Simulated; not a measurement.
# AcS in the PbO-type structure

Method: PBEsol, scalar-relativistic; no spin polarisation; PAW, 600 eV, Γ-centred 6×6×6 mesh, 0.05 eV Gaussian smearing; PAW files: the program's generated set soft_2.

```xyz
4
Lattice="4.9954 0.0000 0.0000 0.0000 4.9954 0.0000 0.0000 0.0000 6.5618" Properties=species:S:1:pos:R:3 pbc="T T T"
Ac    2.4977    0.0000    1.4419
Ac    0.0000    2.4977    5.1199
S     0.0000    0.0000    0.0000
S     2.4977    2.4977    0.0000
```

The start was a prototype's sites filled with these elements, not a measured cell.

The run above is the reference. The same cell was run again with other input settings; several of them aren't fit for production, so the rows show the settings' effect and aren't properties of the material.

```tsv
keys changed	outcome	ΔE (meV/atom)	P (GPa)	gap on the mesh (eV)	cell moment (μB)	largest force component (eV/Å)	SCF iterations	rough core-seconds	new warnings
none (reference)	converged	0.0	0.0	metal	–	0.001	–	–	–
scf.mixing.algorithm: "msr1"; scf.mixing.beta: 0.1; scf.mixing.ndim: 8	converged	0.0	0.0	metal	–	0.001	10	40	–
```

ΔE is the energy with the smearing extrapolated to zero. It is left out where the change alters the Hamiltonian or the spin treatment. The varied runs start from atomic densities (corrected by the program's trained start where that serves), with the default search for lower states unless a row changes it.

Question: What happens with these changes: scf.occupations.width: 0.05 → 0.025; hamiltonian.hubbard: {"sites": [{"species": "Ac", "l": "f", "u_eff": 8.0}], "double_counting": "fll"}; basis.ecutwfc: 600 → "18.4 Ry"?

Answer: outcome converged, P (GPa) 2.4, gap on the mesh (eV) metal, largest force component (eV/Å) 0.670, SCF iterations 11, rough core-seconds 17, new warnings cutoff below recommended; filled band counts differ across k points.

Question: What happens with these changes: kpoints.mp_grid.grid: [6, 6, 6] → [5, 5, 5]; hamiltonian.xc: "pbesol" → "lda"; scf.lower_state_search: "off"?

Answer: outcome converged, P (GPa) -1.0, gap on the mesh (eV) metal, largest force component (eV/Å) 0.107, SCF iterations 9, rough core-seconds 20.

Of the reference: These numbers lack spin–orbit coupling.

Hardware used for the timed runs behind this: 4 threads of Arm Neoverse N1. The hosts were shared with other jobs. The program was a development build.
